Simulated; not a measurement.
From formation energies to a reaction energy: Y2Se

Method: DFT PBE, scalar-relativistic, plane waves, PAW. All cells share a 420 eV cutoff and Γ-centred k meshes spaced about 0.3 Å⁻¹ or finer (0.25 for metals, 2π included). No spin polarisation.

Energies over the elements count from the elements' standard structures at the same level, with no fitted energy shifts.

These are static total energies at zero pressure. In YSe Fm-3m an odd number of electrons in the primitive cell allows no gap without spin; a larger cell or a magnetic state could open one. The reference form of Se is held partly by dispersion forces, which this level lacks.

A trial structure of Y2Se (reached from: NiO2 type (C2/m), changed on relaxing; relaxed: space group R-3m (No. 166), a = 3.898 Å, c = 19.184 Å) has a formation energy of -1.133 eV/atom. At its composition the lowest mixture among the elements and 2 reference phases computed alike (others may be missing) consists of these:

| phase | source | ΔE_f (eV/atom) |
| --- | --- | --- |
| Y (solid) | element | 0.000 |
| YSe (Fm-3m) | COD | -1.781 |

Question: Write the balanced decomposition and find its energy per atom, per formula unit and per mole of formula units.

Answer: Balancing Y and Se gives Y2Se → Y + YSe. The left side holds 3 atoms, and the products take 1/3 (Y) and 2/3 (YSe) of them. The mixture therefore lies at 1/3 × (0.000) + 2/3 × (-1.781) = -1.187 eV/atom. The reaction energy is -1.187 − (-1.133) = -0.054 eV/atom. Times 3 atoms that is -0.162 eV per Y2Se, and times 96.485 it is -16 kJ per mole of Y2Se. Decomposition is downhill, so the trial structure is unstable against this mixture.
